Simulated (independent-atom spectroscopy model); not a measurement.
# X-ray reflectivity of TaN / Si

Model calculation of the specular X-ray reflectivity by Parratt recursion with Névot-Croce roughness and Henke factors; no beam divergence or background; θ is the grazing angle of incidence, not 2θ. Photon energy 8047.8 eV; layers from the top.

```
layer  density (g/cm³)  thickness (nm)  roughness of its top (nm)
  TaN            13.43            5.33                       0.51
   Si             2.33       substrate                       0.78
```

(θ (°), log₁₀ R): (0.100, -0.02), (0.150, -0.03), (0.200, -0.04), (0.250, -0.09), (0.300, -0.15), (0.350, -0.23), (0.400, -0.32), (0.450, -0.44), (0.500, -0.58), (0.550, -0.74), (0.600, -0.93), (0.650, -1.15), (0.700, -1.41), (0.750, -1.70), (0.800, -2.04), (0.850, -2.45), (0.900, -2.91), (0.950, -3.23), (1.000, -3.16), (1.050, -2.99), (1.100, -2.89), (1.150, -2.85), (1.200, -2.86), (1.250, -2.90), (1.300, -2.98), (1.350, -3.09), (1.400, -3.23), (1.450, -3.39), (1.500, -3.58), (1.550, -3.79), (1.600, -4.00), (1.650, -4.20), (1.700, -4.34), (1.750, -4.41), (1.800, -4.43), (1.850, -4.43), (1.900, -4.43), (1.950, -4.46), (2.000, -4.50), (2.050, -4.57), (2.100, -4.65), (2.150, -4.75), (2.200, -4.86), (2.250, -4.99), (2.300, -5.12), (2.350, -5.25), (2.400, -5.38), (2.450, -5.49), (2.500, -5.59), (2.550, -5.68)

The reflectivity stays below one half from 0.4° on. Away from its ends the grid shows 1 minimum deeper than 0.02 in log₁₀ R, and log₁₀ R is -5.7 at 2.55°.
